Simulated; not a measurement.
The relaxed structure here is a generated cell of TaAs: the first start was made by a random draw of sites in a space group, and the end was not matched to a known phase here, so it may be hypothetical. Known forms of TaAs include space group No. 109.

A relaxed structure of TaAs. Method: PBEsol (plane waves to 420 eV, PAW, scalar-relativistic).

```cif
data_As4Ta4
_chemical_formula_sum 'As4 Ta4'
_space_group_name_H-M_alt 'P 1'
_space_group_IT_number 1
_cell_length_a 4.28865
_cell_length_b 4.28865
_cell_length_c 10.60313
_cell_angle_alpha 90.000
_cell_angle_beta 90.000
_cell_angle_gamma 120.000
loop_
_space_group_symop_operation_xyz
  'x, y, z'
loop_
_atom_site_label
_atom_site_type_symbol
_atom_site_fract_x
_atom_site_fract_y
_atom_site_fract_z
_atom_site_occupancy
As1 As 0.00000 0.00000 0.58126 1
As2 As 0.00000 0.00000 0.08126 1
As3 As 0.33333 0.66667 0.84495 1
As4 As 0.66667 0.33333 0.34495 1
Ta1 Ta 0.00000 0.00000 0.82677 1
Ta2 Ta 0.00000 0.00000 0.32677 1
Ta3 Ta 0.33333 0.66667 0.46969 1
Ta4 Ta 0.66667 0.33333 0.96969 1
```

Q: Determine the symmetry and give the standard cell with its independent sites.

A: Space group P6₃mc (No. 186); a = b = 4.2887 Å, c = 10.6031 Å, α = β = 90.00°, γ = 120.00°

```
atom  site  symmetry       x       y       z
----  ----  --------  ------  ------  ------
As      2a       3m.  0.0000  0.0000  0.0813
As      2b       3m.  0.6667  0.3333  0.3449
Ta      2a       3m.  0.0000  0.0000  0.3268
Ta      2b       3m.  0.3333  0.6667  0.4697
```

Q: Give the shortest distances between elements (the closest pairs, up to four, under 3.6 Å).

A: As–Ta 2.48 Å; Ta–Ta 2.90 Å; As–As 3.52 Å.

```json
{
 "volume_per_atom": "21.11 Å³",
 "band_gap": "zero (metallic)",
 "Density of states at the Fermi level": "about 0.55 states/eV/atom (0.05 eV Fermi–Dirac broadening, 13×13×5 k-mesh)"
}
```

No spin polarisation in the result.

The run could not lose the symmetry of its start: the end is stationary, and may be a saddle point rather than a minimum.
